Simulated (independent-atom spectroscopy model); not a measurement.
Model calculation of the angle-resolved photoelectron peak ratio of a uniform film on a substrate, with effective attenuation lengths from TPP-2M inelastic mean free paths (nominal band gaps) corrected for elastic scattering by the single-scattering albedo, Dirac-Hartree-Slater cross sections, magic-angle geometry in the dipole approximation. Angles are from the surface normal. Film WO₃ (6.61 g/cm³) on SiO₂ (2.2 g/cm³), photon energy 1486.7 eV, peaks W 4d5/2 (film) and Si 2s (substrate).

Attenuation lengths: 1.83 nm for the film peak in the film, 1.94 nm for the substrate peak in the film and 3.46 nm in the substrate.

**Question.** The model is R = R∞·[1 − exp(−d/(L_f cos θ))]/exp(−d/(L_s cos θ)), with L_f and L_s the lengths of the film and substrate peaks in the film, and R∞ = 4.157 the ratio of the two bulk signals. How thick is the film?

| emission angle (°) | film/substrate ratio |
| --- | --- |
| 0 | 13.8 |
| 10 | 14.2 |
| 20 | 15.5 |
| 30 | 18.2 |
| 40 | 23.6 |
| 45 | 28.2 |
| 50 | 35.5 |
| 55 | 47.7 |

**Answer.** d = 2.8 nm. At normal emission 1 − exp(−d/L_f) = 0.783 and exp(−d/L_s) = 0.237, which gives R ≈ 13.8.
